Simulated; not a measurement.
Given:

SiC:
```xyz
8
Lattice="3.0729 0.0000 0.0000 -1.5365 2.6612 0.0000 0.0000 0.0000 10.0565" Properties=species:S:1:pos:R:3 pbc="T T T"
Si     1.5365     0.8871     9.4315
Si     0.0000     1.7742     4.4032
Si     0.0000     0.0000     6.9183
Si     0.0000     0.0000     1.8900
C      1.5365     0.8871     7.5402
C      0.0000     1.7742     2.5119
C      0.0000     0.0000     5.0324
C      0.0000     0.0000     0.0042
```

This is the HSE06-relaxed structure.

Q: All from DFT-HSE06 with PAW potentials, unless another level is named. Predict the smallest direct gap on the standard path.

A: 4.38 eV.

Q: Give the band gap.

A: 3.15 eV (indirect).

Q: What about the valence-band maximum?

A: at Γ.

Q: And the conduction-band minimum?

A: at M (3 equivalent valleys).

Space group P6_3mc (4H polytype). The HSE06 relaxation kept the symmetry of its start. The hybrid was solved on a coarse mesh, the path and, where they were found, the r²SCAN edge points; its band edges are the extreme levels among these.

Potentials: the later of the program's two PAW sets.
